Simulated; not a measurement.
Mg2Si (antifluorite type, space group Fm-3m)

```
Mg2Si
1.0
    0.00000     3.16894     3.16894
    3.16894     0.00000     3.16894
    3.16894     3.16894     0.00000
Si Mg
1 2
Direct
  0.00000   0.00000   0.00000
  0.25000   0.25000   0.25000
  0.75000   0.75000   0.75000
```

The slice is a {100} plane (indices of the conventional cell) through the point (0.750, 0.750, 0.750) (fractional), spanned by u = [100] and v = [0 1 -1] in vectors of this cell: u (4.48 Å) and v (4.48 Å, at 90° to u). It covers one period; positions are fractions (u, v).

All values below come from r2SCAN (plane waves to 500 eV, PAW, scalar-relativistic). k mesh 9×9×9. Near the nuclei the fields are pseudised (PAW); where an atom keeps semicore shells as valence, they peak there. Mg2Si was relaxed with its symmetry unable to fall.

Predict the map of the density of the lowest conduction band (whole band as if filled, smooth part) on the slice.


```
|  .:=#%@%%#*******#%%@%#=:. |
| ..-+#@@%%##*****##%%@@#+-..|
|::-+#%@@@%%##***##%%@@@%#+-:|
|==+#%@@@@%%%#####%%%@@@@%#+=|
|*##%@@@@@@%%%%%%%%%@@@@@@%##|
|%%@@@@@@@@@@%%%%%@@@@@@@@@@%|
|@@@@@@@@@@@@@@@@@@@@@@@@@@@@|
|%%%@@@@@@@@@@%%%@@@@@@@@@@%%|
|%%%%%@@@@@@%##*##%@@@@@@%%%%|
|###%%%@@@@%#+===+#%@@@@%%%##|
|**##%%@@@%#+-:::-+#%@@@%%##*|
|***##%%@@#+-.. ..-+#@@%%##**|
|****#%%@%#=:.   .:=#%@%%#***|
|****#%%@%*=:     :=*%@%%#***|
|****#%%@%#=:.   .:=#%@%%#***|
|***##%%@@#+-.. ..-+#@@%%##**|
|**##%%@@@%#+-:::-+#%@@@%%##*|
|###%%%@@@@%#+===+#%@@@@%%%##|
|%%%%%@@@@@@%##*##%@@@@@@%%%%|
|%%%@@@@@@@@@@%%%@@@@@@@@@@%%|
|@@@@@@@@@@@@@@@@@@@@@@@@@@@@|
|%%@@@@@@@@@@%%%%%@@@@@@@@@@%|
|*##%@@@@@@%%%%%%%%%@@@@@@%##|
|==+#%@@@@%%%#####%%%@@@@%#+=|
|::-+#%@@@%%##***##%%@@@%#+-:|
| ..-+#@@%%##*****##%%@@#+-..|
|  .:=#%@%%#*******#%%@%#=:. |
|   :=*%@%%#*******#%%@%*=:  |
```
Scale: ten equal steps from 0.001 (start of ' ') to 0.037 (end of '@'), in the order ' .:-=+*#%@'. Values: density of the lowest conduction band (whole band as if filled, smooth part) in e/Å³. The map has 28 points along u (one character each, u = 0 at the left) and 28 along v (v = 0 in the bottom row).
